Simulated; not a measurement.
CaZrS3O12: Quadrupolar parameters

The cell is a Materials Project structure (computed, not necessarily an observed phase).

Space group R3c:H (No. 161); a = 9.1224, c = 23.3736 Å, γ = 120.00°.

```csv
site,Wyckoff,site symmetry,x,y,z
Ca,6a,3.,0.0000,0.0000,0.3567
Zr,6a,3.,0.0000,0.0000,0.6453
S,18b,1,0.9505,0.3246,0.5839
O11,18b,1,0.2080,0.0174,0.3010
O17,18b,1,0.7913,0.9628,0.6987
O23,18b,1,0.0117,0.7981,0.4071
O29,18b,1,0.9612,0.1644,0.5919
```

One atom of each set is listed; the run and its k-mesh use a cell of 34 atoms with edges of 9.40, 9.40, 9.40 Å.

Computed with an electronic-structure code: DFT, r2SCAN, plane waves and PAW, scalar-relativistic, 500 eV cutoff, Γ-centred 3×3×3 k-points, Fermi–Dirac smearing 0.02 eV.

Conventions: |V_zz| ≥ |V_yy| ≥ |V_xx|, η = (V_xx − V_yy)/V_zz, C_Q = eQV_zz/h.

43Ca: I = 7/2, Q = -40.80 mb; 91Zr: I = 5/2, Q = -176.0 mb; ³³S: I = 3/2, Q = -69.40 mb; ¹⁷O: I = 5/2, Q = -25.58 mb. Quadrupole moments are those of Pyykkö's year-2017 table.

```json
{"site": "Ca", "atoms": "2", "first shell": "6 O at 2.23–2.24 Å", "V_xx, V_yy, V_zz (10²¹ V/m²)": "-0.53, -0.53, 1.07", "η": "0.00", "C_Q (MHz)": "-1.05"}
{"site": "Zr", "atoms": "2", "first shell": "6 O at 2.11–2.16 Å", "V_xx, V_yy, V_zz (10²¹ V/m²)": "-0.062, -0.062, 0.12", "η": "0.00", "C_Q (MHz)": "-0.529"}
{"site": "S", "atoms": "6", "first shell": "4 O at 1.45–1.52 Å", "V_xx, V_yy, V_zz (10²¹ V/m²)": "1.24, 3.06, -4.30", "η": "0.42", "C_Q (MHz)": "7.21"}
{"site": "O11", "atoms": "6", "first shell": "1 S at 1.45 Å, 1 Ca at 2.24 Å, angle 157°", "V_xx, V_yy, V_zz (10²¹ V/m²)": "-6.15, -6.98, 13.13", "η": "0.06", "C_Q (MHz)": "-8.12"}
{"site": "O17", "atoms": "6", "first shell": "1 S at 1.52 Å, 1 Zr at 2.16 Å, angle 156°", "V_xx, V_yy, V_zz (10²¹ V/m²)": "-7.05, -8.22, 15.27", "η": "0.08", "C_Q (MHz)": "-9.44"}
{"site": "O23", "atoms": "6", "first shell": "1 S at 1.45 Å, 1 Ca at 2.23 Å, angle 157°", "V_xx, V_yy, V_zz (10²¹ V/m²)": "-6.33, -7.13, 13.45", "η": "0.06", "C_Q (MHz)": "-8.32"}
{"site": "O29", "atoms": "6", "first shell": "1 S at 1.52 Å, 1 Zr at 2.11 Å, angle 150°", "V_xx, V_yy, V_zz (10²¹ V/m²)": "-6.73, -8.24, 14.97", "η": "0.10", "C_Q (MHz)": "-9.26"}
```

An axis of threefold or higher order runs through Ca and Zr, so V_zz lies along it and η is zero. At O11, O17, O23 and O29 V_zz points along the shorter of its two bonds, to S (within 7°) in each case.

The largest force is 0.7 eV/Å, so the atoms aren't at the calculated equilibrium and relaxing them would move these values. Without spin–orbit coupling (the program notes it for Zr) the gradients can shift by some per cent, and by up to a factor of two, as the program warns.

Cost: the run behind this (34 atoms in its input) took 1.8 min of wall time on one thread of Intel Xeon 6975P-C (Granite Rapids). Command: `dft run input.yaml --threads 1 --pin off --max-ram 2560MiB --backend cpu --events-out ev --progress --plain --runs-dir out`. The host was shared, and the program was a development build.
